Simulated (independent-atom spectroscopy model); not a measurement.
# X-ray reflectivity of TiN / Al₂O₃ / C / MgO

Simulated: specular X-ray reflectivity by Parratt recursion with Névot-Croce roughness and Henke factors; no beam divergence or background; θ is the grazing angle of incidence, not 2θ. Photon energy 8047.8 eV; layers from the top.

```tsv
layer	density (g/cm³)	thickness (nm)	roughness of its top (nm)
TiN	5.19	2.9	0.96
Al₂O₃	3.75	50.7	0.87
C	2.16	2.67	0.79
MgO	3.58	substrate	0.89
```

(θ (°), log₁₀ R): (0.070, -0.01), (0.090, -0.01), (0.110, -0.02), (0.130, -0.02), (0.150, -0.03), (0.170, -0.03), (0.190, -0.04), (0.210, -0.04), (0.230, -0.05), (0.250, -0.06), (0.270, -0.09), (0.290, -0.52), (0.310, -0.57), (0.330, -1.36), (0.350, -0.90), (0.370, -1.39), (0.390, -1.43), (0.410, -1.23), (0.430, -1.85), (0.450, -1.73), (0.470, -1.48), (0.490, -1.95), (0.510, -2.22), (0.530, -1.73), (0.550, -1.92), (0.570, -2.70), (0.590, -2.13), (0.610, -1.99), (0.630, -2.47), (0.650, -2.82), (0.670, -2.25), (0.690, -2.32), (0.710, -3.02), (0.730, -2.85), (0.750, -2.46), (0.770, -2.67), (0.790, -3.50), (0.810, -2.96), (0.830, -2.71), (0.850, -3.03)

The reflectivity stays below one half from 0.29° on. Away from its ends the grid shows 8 minima deeper than 0.02 in log₁₀ R, and log₁₀ R is -3.0 at 0.85°. Above the critical angle this step would barely resolve the fastest fringes.
